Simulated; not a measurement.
An input:

Input:
```yaml
crystal:
  lattice:
    - [3.866127324, 2.7428138959, 0.0]
    - [-3.866127324, 2.7428138959, 0.0]
    - [-2.9299756122, 0.0, 4.3713516629]
  atoms:
    - { symbol: V, position: [0.3614713474, 0.3614713474, 0.0] }
    - { symbol: Bi, position: [0.9288431261, 0.9288431261, 0.5] }
    - { symbol: O, position: [0.0697008252, 0.3122272089, 0.6645364328] }
    - { symbol: O, position: [0.7319254138, 0.3459053069, 0.0432662019] }
    - { symbol: O, position: [0.3459053069, 0.7319254138, 0.9567337981] }
    - { symbol: O, position: [0.3122272089, 0.0697008252, 0.3354635672] }
kpoints:
  mp_grid: { grid: [7, 7, 6] }
  band_path:
    path:
      - [[0.0, 0.0, 0.0], [0.432358625, 0.432358625, 0.0]]  # Γ-C
      - [[-0.432358625, 0.567641375, 0.0], [-0.5, 0.5, 0.0], [0.0, 0.0, 0.0], [-0.5, 0.5, 0.5], [-0.2831757241, 0.7168242759, 0.5]]  # C_2-Y_2-Γ-M_2-D
      - [[0.2831757241, 0.2831757241, 0.5], [0.0, 0.0, 0.5], [0.0, 0.0, 0.0]]  # D_2-A-Γ
      - [[0.0, 0.5, 0.5], [0.0, 0.0, 0.0], [0.0, 0.5, 0.0]]  # L_2-Γ-V_2
      - [VBM, CBM]
    npoints: 12
hamiltonian:
  xc: r2scan
  pseudopotentials: { kind: paw }
scf:
  n_extra_bands: 12
  convergence: { dr2_threshold: 0.0000000001 }
  occupations: { method: fixed }
checkpoint: { write: static.run }
output:
  forces: true
  stress: true
  eigenvalues: true
  cutoff_correction: 700 eV
  dos:
    e_range: [-15.0, 12.0]
    de: 0.05
    nscf_kmesh: { grid: [10, 10, 10] }
    projected: { site_lists: { cell: [Bi, O, V] } }
```

Q: How many symmetry operations and irreducible k-points will the run report?

A: 2 operations, 88 of 294 k-points.

Q: With a cutoff of 500 eV, how many plane waves at Γ?

A: 2365.

It took around 7 core-minutes (rough) on shared server cores.

Space group C2. The workflow started from a Materials Project entry (that database holds measured and hypothetical structures alike); the Crystallography Open Database copy checked does not list it. It is not the phase usual at ambient conditions (monoclinic scheelite). Symmetry was held in the r²SCAN relaxation; of distortions, only those at the zone centre were tested. No spin polarisation was allowed. No Hubbard U is applied. Scalar-relativistic: spin–orbit coupling is off unless named, which matters more the heavier the elements.

Potentials: the later of the program's two PAW sets.

The program is a plane-wave DFT code.
